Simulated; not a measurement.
Level of theory: DFT, PBEsol, scalar-relativistic, no spin polarisation; plane waves to 600 eV with PAW datasets, 6×6×4 k-mesh, Gaussian smearing of 0.05 eV. The datasets are the program's generated set soft_2.

A crystal of composition XTe, relaxed at this level of theory, gives this pattern between 10° and 80°.

Cu Kα1 powder pattern (kinematic, no thermal factors).
2θ (°) (relative intensity): 20.43 (4), 20.74 (35), 23.15 (27), 29.27 (100), 36.33 (43), 37.47 (8), 41.55 (10), 42.03 (5), 42.19 (6), 43.52 (5), 46.88 (9), 47.31 (27), 53.18 (3), 56.36 (24), 56.87 (5), 57.18 (2), 57.94 (4), 60.71 (4), 61.08 (26), 65.35 (8), 66.11 (3), 68.35 (9), 69.26 (1), 69.66 (1), 72.85 (5), 77.13 (5), 79.94 (6)

Task: Which lattice and cell does the pattern come from?

Result: Hexagonal, space group P6_3/mmc (No. 194), a = 4.942 Å, b = 4.942 Å, c = 8.686 Å, α = 90.00°, β = 90.00°, γ = 120.00°. The line positions fix the lattice at most, not the space group, and lines under 1 % of the strongest aren't listed; this is the group of the computed cell.

A compound XTe has these computed properties.

| Item | Value |
| --- | --- |
| Band gap | 1.83 eV |
| Smallest direct gap | 1.90 eV |
| Formation energy from the elements (0 K, uncorrected) | -1.58 eV/atom |
| Bulk modulus (Birch–Murnaghan) | 29 GPa |

Sites: X on 2a, Te on 2c.

Task: Which element is X?
A. Ra
B. Ac
C. Fr
D. Th

Result: A. X is Ra, so the compound is RaTe.

This is a trial structure: the heavier alkaline earths' oxides and chalcogenides take the rock-salt structure.

Kohn–Sham gaps of semilocal functionals lie under measured ones, often by a third or more. No spin–orbit coupling, a notable omission for heavy elements.

Wall times with 4 atoms in the input, where recorded: PBEsol fixed-volume relaxation (4 runs), 20 to 28 s each; PBEsol single point, 57 s. They ran on 4 threads (processor not recorded). Launch command: `dft run input.yaml --threads 4 --pin off --max-ram 4096MiB --backend cpu --events-out ev --progress --plain --runs-dir out`. The times give a sense of scale, and aren't a controlled comparison. The program was a development build.
